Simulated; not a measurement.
SiO2:
Space group P3₂21 (No. 154); a = 4.920 Å, b = 4.920 Å, c = 5.416 Å, α = 90.00°, β = 90.00°, γ = 120.00°

| atom | site | symmetry | x | y | z |
|---|---|---|---|---|---|
| Si | 3a | .2. | 0.5311 | 0.5311 | 0.0000 |
| O | 6c | 1 | 0.2691 | 0.4132 | 0.2155 |

Relaxed at zero pressure with r²SCAN (plane waves, PAW).

Problem. The volume is raised by 9 % and shape and atoms relax at that volume. What pressure results, and how do the axes share the change?

Solution. -2.8 GPa; a 3.2 %, b 3.2 %, c 2.4 %; the energy rises by 10 meV/atom.

Problem. The gap sampled on the k-mesh is 6.61 eV before. And after?

Solution. 6.28 eV.

Problem. Give the new structure.

Solution. 
Space group P3₂21 (No. 154); a = 5.0756 Å, b = 5.0756 Å, c = 5.5479 Å, α = 90.00°, β = 90.00°, γ = 120.00°

| atom | site | symmetry | x | y | z |
|---|---|---|---|---|---|
| Si | 3a | .2. | 0.5116 | 0.5116 | 0.0000 |
| O | 6c | 1 | 0.2337 | 0.4194 | 0.1862 |

The phase is kept; no other phase was compared at this pressure.

Space group P3_221. The r²SCAN relaxation kept the symmetry of its start; phonons were computed only for the zero-pressure cell, on a 2×2×2 q-mesh, and their interpolation gives a small imaginary frequency (about 13i cm⁻¹) close to Γ.

Potentials: the later of the program's two PAW sets.
